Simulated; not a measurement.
Mo2CO2:
```
CELL_PARAMETERS angstrom
      3.09370     0.00000     0.00000
     -1.54685     2.67922     0.00000
      0.00000     0.00000    35.00000
ATOMIC_POSITIONS crystal
  O  0.33333 0.66667 0.43618
  Mo 0.66667 0.33333 0.46810
  C  0.00000 0.00000 0.50000
  Mo 0.33333 0.66667 0.53190
  O  0.66667 0.33333 0.56382
```
The layer is periodic in x and y and isolated along z.

In-plane strain on the PBE-relaxed layer, atoms relaxed; PBE (plane waves, PAW). Strained cells keep their symmetry and size, so buckling under compression is not allowed; words on stability below refer to the unstrained layer. At -4 / -4 the layer relaxed into a different, thicker form of the same symmetry, so that row does not continue the elastic response of the others.

```tsv
strain x / y (%)	ΔE (meV/atom)	tension xx (N/m)	tension yy (N/m)	thickness (Å)	work function (eV)
-4 / -4	52.6	-1.67	-1.67	4.90	6.37
-2 / -2	15.9	-7.90	-7.90	4.56	6.27
-1 / 0	?	?	?	?	?
0 / 0	0.0	-0.01	-0.01	4.47	6.33
1 / 0	?	?	?	?	?
2 / 2	15.3	7.10	7.10	4.39	6.43
4 / 4	58.4	12.91	12.91	4.31	6.51
```

### Question
Some entries are withheld; supply them.

### Answer

- 1 / 0, ΔE (meV/atom): 1.0
- 1 / 0, tension xx (N/m): 1.93
- 1 / 0, tension yy (N/m): 1.81
- 1 / 0, thickness (Å): 4.45
- 1 / 0, work function (eV): 6.36
- -1 / 0, ΔE (meV/atom): 1.1
- -1 / 0, tension xx (N/m): -2.31
- -1 / 0, tension yy (N/m): -1.65
- -1 / 0, thickness (Å): 4.49
- -1 / 0, work function (eV): 6.31

Space group P-3m1 (M2XT2 MXene (fcc sites)-type). The layer was typed in or built on a layer type; whether it exists free-standing was not checked. Symmetry was held in the PBE relaxation; its stability against distortions is not shown here. The run is not spin-polarised. No Hubbard U is applied.

Potentials: the later of the program's two PAW sets.
